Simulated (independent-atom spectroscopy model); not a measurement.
**Ion backscattering of LiCoSnO₄**

Material: LiCoSnO₄, density 5.531 g/cm³ (from a DFT-relaxed cell). Calculated for a thin film: kinematic factor at the mean atomic weight, Rutherford cross section in the laboratory frame with L'Ecuyer screening, area = atoms × cross section. Energy loss, isotope splitting and nuclear resonances are left out, resolution is ideal, and atoms about as light as the ion give no peak.

Input settings:

```yaml
task: "rbs"
elements: ["Li", "Co", "Sn", "O"]
counts: [1, 1, 1, 4]
density: 5.531   # g/cm^3
ion: "He"
ion_energy: 2.0   # MeV
scattering_angle: 165   # deg
```

Conditions: 2 MeV ⁴He ions, scattering angle 165°.

| energy (keV) | assignment | relative intensity | kinematic factor | cross section (b/sr) |
| --- | --- | --- | --- | --- |
| 150 | Li | 0.17 | 0.0750 | 0.00550 |
| 732 | O | 9.1 | 0.3659 | 0.0757 |
| 1531 | Co | 29.1 | 0.7653 | 0.965 |
| 1752 | Sn | 100.0 | 0.8758 | 3.31 |
